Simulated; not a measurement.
**TiO: computed property card**

TiO:
```
TiO
1.0
    0.00000     2.11187     2.11187
    2.11187     0.00000     2.11187
    2.11187     2.11187     0.00000
Ti O
1 1
Direct
  0.00000   0.00000   0.00000
  0.50000   0.50000   0.50000
```

Space group Fm-3m (No. 225), rock salt; conventional cell a = b = c = 4.2237 Å, α = β = γ = 90.00°.

Method: DFT-PBEsol with PAW potentials. The cell and atoms are relaxed at this level. Other levels are named where they apply.

Cell and energy:

- Volume per atom = 9.42 Å³
- Density = 5.63 g/cm³
- Formation energy from the elements (no fitted shifts) = -2410 meV/atom

Electronic structure:

- Electronic character = metallic (no gap)
- Density of states at the Fermi level = 0.58 states/eV per atom (mean over ±0.08 eV)

Mechanics:

* **Bulk modulus (Birch–Murnaghan fit)**: 248 GPa
* **Pressure derivative B′**: 4.5
* **Elastic constants (relaxed ions, GPa)**: C11 = 572, C12 = 86.6, C44 = 20.0
* **Mechanical stability**: stable (all eigenvalues of C positive)

Phonons:

- Highest zone-centre frequency = 411 cm⁻¹
- Zone-centre stability = no imaginary mode at Γ

The workflow started from an entry of the Crystallography Open Database (COD), which files this formula under 2 space groups. Its standing as an ambient phase is unchecked. Symmetry was held in the PBEsol relaxation. The run is not spin-polarised. Without spin polarisation and U, an open-shell compound can come out a false metal. As this level gives no gap, shear constants depend on the k-mesh and smearing (Fermi–Dirac, 0.1 eV here). As this level gives no gap, phonon frequencies hold no LO–TO term and depend on the k-mesh and smearing (Fermi–Dirac, 0.1 eV here). The references are the lowest solids computed at this level, not always the standard phases (solids in place of the gases).

Potentials: the later of the program's two PAW sets.
